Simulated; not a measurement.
Level of theory: DFT PBE, scalar-relativistic, plane waves, PAW. All cells share a 420 eV cutoff and Γ-centred k meshes spaced at most about 0.3 Å⁻¹ (about 0.25 or finer for metals, 2π included). Spin is collinear in cells that carry moments; the others ran without spin or lost their moments.

The zero of energy is the elements' standard structures at the same level; no fitted shifts are applied.

All energies are static (0 K, no zero-point motion). The magnetic state reached may not be the lowest.

The competitors are the elements and 8 reference phases of this chemical system (from databases or known types: Al2Ni3, Al3Ni, Al3Ni2, Al3Ni5, Al4Ni3, AlNi, AlNi2, AlNi3), relaxed at the same level; other known phases may be missing.

Task: Suggest a crystal containing Al and Ni that lies within 0.1 eV/atom of the hull of database phases or under it, and is metallic.

Result: AlNi3, space group Pmmm (No. 47), at -0.339 eV/atom against the elements, with no gap on its mesh. Around Al lie 10 Ni at 2.51–2.57 Å and 2 Al at 2.62 Å; Ni on a site of symmetry mm2 has 8 Ni at 2.49–2.62 Å and 4 Al at 2.51 Å; Ni on a site of symmetry mmm is surrounded by 10 Ni at 2.49–2.62 Å and 2 Al at 2.57 Å.

```
Al Ni
1.0
     2.61594    0.00000    0.00000
     0.00000    3.39858    0.00000
     0.00000    0.00000    5.14007
Al Ni
1 3
Direct
  0.50000 0.50000 0.50000
  0.00000 0.00000 0.75357
  0.00000 0.00000 0.24643
  0.50000 0.50000 0.00000
```

The lowest competing phase:

| phase | space group | source | share of atoms | ΔE_f (eV/atom) |
| --- | --- | --- | --- | --- |
| AlNi3 | Pm-3m (No. 221) | Materials Project | 1.0000 | -0.431 |

The candidate lies 92 meV/atom above it. The candidate matches no cell in the subsets of the Crystallography Open Database and the Materials Project at hand. It is metastable at best. Checks: no imaginary mode on a 4×2×1 q mesh. The answer needn't be unique; the calculation gave this one.
